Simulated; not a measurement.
In plane-wave PAW PBE, WO$_{3}$ in the ReO3 type structure (Pm-3m) relaxes to a = 3.826 Å. W has 6 nearest neighbours from 1.91 Å (octahedral); O has 2 nearest neighbours from 1.91 Å (linear). Its formation energy from the elements is -2.12 eV/atom, with no fitted shifts.

The Kohn–Sham gap is 0.63 eV (indirect). The valence maximum lies on the R–M line, 3 % of the way from R and the conduction minimum at Γ. The screened hybrid HSE06 puts the gap at 1.65 eV. Gap from PBE with spin–orbit coupling: 0.43 eV.

The bulk modulus is 233 GPa. The relaxed-ion elastic constants in GPa are C11 = 611, C12 = 44.0, C44 = 69.2. The elastic constants imply a Debye temperature near 591 K. Perturbation theory gives ε∞ = 9.17. Born charges are W +13.25, O -4.42 e. The phonon dispersion is unstable, down to 318i cm⁻¹. Without the LO–TO term the highest mode at Γ lies at 552 cm^-1. Bader charges are W +3.11, O -1.04 e.

The cell is a constructed one: a structure type filled with these elements; the Crystallography Open Database copy checked does not list it. COD files the formula under space group No. 2, 14, 62, 129, 130, 191. Its standing as an ambient phase is unchecked. Symmetry was held in the PBE relaxation. No spin polarisation was allowed. No Hubbard U is applied. The references are the lowest solids computed at this level, not always the standard phases (solids in place of the gases). Spin–orbit coupling is left out wherever it is not named.

Potentials: the later of the program's two PAW sets.
